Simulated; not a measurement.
TlBr (space group Cmcm)

```yaml
crystal:
  lattice:
    - [2.13775, -5.94103, 0.00000]
    - [2.13775, 5.94103, 0.00000]
    - [0.00000, 0.00000, 4.72541]
  atoms:
    - { symbol: Tl, position: [0.39417, 0.60583, 0.75000] }
    - { symbol: Tl, position: [0.60583, 0.39417, 0.25000] }
    - { symbol: Br, position: [0.86137, 0.13863, 0.25000] }
    - { symbol: Br, position: [0.13863, 0.86137, 0.75000] }
```

The slice is a (010) plane (indices of the conventional cell) through the point (0.394, 0.606, 0.750) (fractional), spanned by u = [110] and v = [001] in vectors of this cell: u (4.28 Å) and v (4.73 Å, at 90° to u). It covers one period; positions are fractions (u, v).

All values below come from LDA (plane waves to 420 eV, PAW, scalar-relativistic). k mesh 8×8×7. Inside the PAW spheres the values are not all-electron values, and peaks at nuclei hang on which shells count as valence. Spin-orbit coupling is left out, though Tl is heavy. This structure of TlBr comes from the Materials Project and wasn't matched to a measured cell, so whether it has been observed is unchecked; the measured ambient cells at hand have space group No. 221. TlBr was relaxed with its symmetry unable to fall.

Three fields on this plane, each scaled to ten steps between its own extremes (0 low, 9 high; the total valence density on a logarithmic scale, the potential cut 8 eV below its top; x marks points blanked near nuclei; v = 0 in the bottom row):

Map A
```
|xxxxxx97531000013579xxxxx|
|xxxxxx96531100113569xxxxx|
|xxxxxx86432111123468xxxxx|
|xxxxx9754322222234579xxxx|
|xxxx976543333333345679xxx|
|9998765444555555444567899|
|7776555556667766655555677|
|5555445567888888765544555|
|33334456789xxxx9876544333|
|222334678xxxxxxxx87643322|
|112235689xxxxxxxx98653221|
|00124578xxxxxxxxxx8754210|
|00124679xxxxxxxxxx9764210|
|00124679xxxxxxxxxx9764210|
|00124679xxxxxxxxxx9764210|
|00124578xxxxxxxxxx8754210|
|112235689xxxxxxxx98653221|
|222334678xxxxxxxx87643322|
|33334456789xxxx9876544333|
|5555445567888888765544555|
|7776555556667766655555677|
|9998765444555555444567899|
|xxxx976543333333345679xxx|
|xxxxx9754322222234579xxxx|
|xxxxxx86432111123468xxxxx|
|xxxxxx96531100113569xxxxx|
|xxxxxx97531000013579xxxxx|
|xxxxxx97531000013579xxxxx|
```

Map B
```
|xxxxxx00478999987400xxxxx|
|xxxxxx01578999987510xxxxx|
|xxxxxx03678999987630xxxxx|
|xxxxx0146889999886410xxxx|
|xxxx004678899998876400xxx|
|0000135778888888877531000|
|0013467777766667777764310|
|4455677765432234567776554|
|66778876520xxxx0256788776|
|888888752xxxxxxxx25788888|
|999988630xxxxxxxx03688999|
|99999852xxxxxxxxxx2589999|
|99999750xxxxxxxxxx0579999|
|99999740xxxxxxxxxx0479999|
|99999750xxxxxxxxxx0579999|
|99999852xxxxxxxxxx2589999|
|999988630xxxxxxxx03688999|
|888888752xxxxxxxx25788888|
|66778876520xxxx0256788776|
|4455677765432234567776554|
|0013467777766667777764310|
|0000135778888888877531000|
|xxxx004678899998876400xxx|
|xxxxx0146889999886410xxxx|
|xxxxxx03678999987630xxxxx|
|xxxxxx01578999987510xxxxx|
|xxxxxx00478999987400xxxxx|
|xxxxxx00468999986400xxxxx|
```

Map C
```
|xxxxxx43310000001334xxxxx|
|xxxxxx43210000001234xxxxx|
|xxxxxx33110000001133xxxxx|
|xxxxx4321001111001234xxxx|
|xxxx432111123321111234xxx|
|4443321112456654211123344|
|3332211135788887531112233|
|3221111367899998763111122|
|11111136899xxxx9986311111|
|000013589xxxxxxxx98531000|
|000025799xxxxxxxx99752000|
|00013689xxxxxxxxxx9863100|
|00014789xxxxxxxxxx9874100|
|00024799xxxxxxxxxx9974200|
|00014789xxxxxxxxxx9874100|
|00013689xxxxxxxxxx9863100|
|000025799xxxxxxxx99752000|
|000013589xxxxxxxx98531000|
|11111136899xxxx9986311111|
|3221111367899998763111122|
|3332211135788887531112233|
|4443321112456654211123344|
|xxxx432111123321111234xxx|
|xxxxx4321001111001234xxxx|
|xxxxxx33110000001133xxxxx|
|xxxxxx43210000001234xxxxx|
|xxxxxx43310000001334xxxxx|
|xxxxxx44320000002344xxxxx|
```

### Question
Assign the maps to these fields: electron localisation function (ELF); valence electron density; electrostatic potential energy of an electron, from the cell's mean.

### Answer
A is the valence electron density; B is the electrostatic potential energy of an electron, from the cell's mean; C is the electron localisation function (ELF).
